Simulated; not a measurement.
GaN in space group Pm-3n (No. 223; Ga on 6c, N on 6d) at seven volumes, r²SCAN (plane waves, PAW), scaled uniformly. One row is withheld.

```json
[
 {"V (Å³/atom)": "12.680", "P (GPa)": "18.08", "gap on the k-mesh (eV)": "2.14"},
 {"V (Å³/atom)": "13.098", "P (GPa)": "11.07", "gap on the k-mesh (eV)": "2.05"},
 {"V (Å³/atom)": "13.516", "P (GPa)": "5.09", "gap on the k-mesh (eV)": "1.96"},
 {"V (Å³/atom)": "13.934", "P (GPa)": "0.00", "gap on the k-mesh (eV)": "1.86"},
 {"V (Å³/atom)": "14.352", "P (GPa)": "-4.34", "gap on the k-mesh (eV)": "1.76"},
 {"V (Å³/atom)": "14.770", "P (GPa)": "?", "gap on the k-mesh (eV)": "?"},
 {"V (Å³/atom)": "15.188", "P (GPa)": "-11.18", "gap on the k-mesh (eV)": "1.53"}
]
```

Fit the shown pressures and predict the withheld one.

P = (3/2)B₀(x^(7/2) − x^(5/2))[1 + (3/4)(B′ − 4)(x − 1)] with x = (V₀/V)^(2/3). Least squares on the six rows gives V₀ = 13.934 Å³/atom, B₀ = 156 GPa, B′ = 4.32. At V = 14.770, x = 0.9619 and P = -8.02 GPa. The run itself gave -8.04 GPa.

Do the same for the gap.

A parabola in y = ln(V/V₀) gives E_g = 1.86 + (-3.4)y + (-5)y² eV; at y = 0.0583 that is 1.65 eV. The run gave 1.64 eV.

The start of the workflow was typed in or built on a structure type; neither database checked (COD, Materials Project) lists it. It is not the phase usual at ambient conditions (wurtzite, space group No. 186). The r²SCAN relaxation kept the symmetry of its start; its stability against distortions is not shown here. Spin–orbit coupling is left out wherever it is not named.

Potentials: the later of the program's two PAW sets.
